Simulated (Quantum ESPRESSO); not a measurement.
```
MoSe2
1.0
    3.33377     0.00000     0.00000
   -1.66688     2.83052     0.00000
    0.00000     0.00000    16.30000
Se Mo
2 1
Direct
  0.99952   0.99903   0.89868
  0.99952   0.99903   0.10132
  0.33430   0.66860   0.00000
```

The PBEsol cell relaxed from Materials Project entry mp-1634 was given a uniaxial strain of +2 % along x, the other axes held, and the atoms were relaxed again, with the Coulomb interaction truncated along z.

Question: What does PBE (stringent potentials; pw.x of Quantum ESPRESSO, ONCV potentials, scalar-relativistic) give for the electronic structure near the Fermi level?

Answer: The PBE gap is direct, 1.47 eV at X. The valence-band maximum lies 5.32 eV below the vacuum level. Spin-orbit splittings are left out.

Letters of k points follow the standard setting of the lattice, whose axes may be ordered differently from the printed cell.
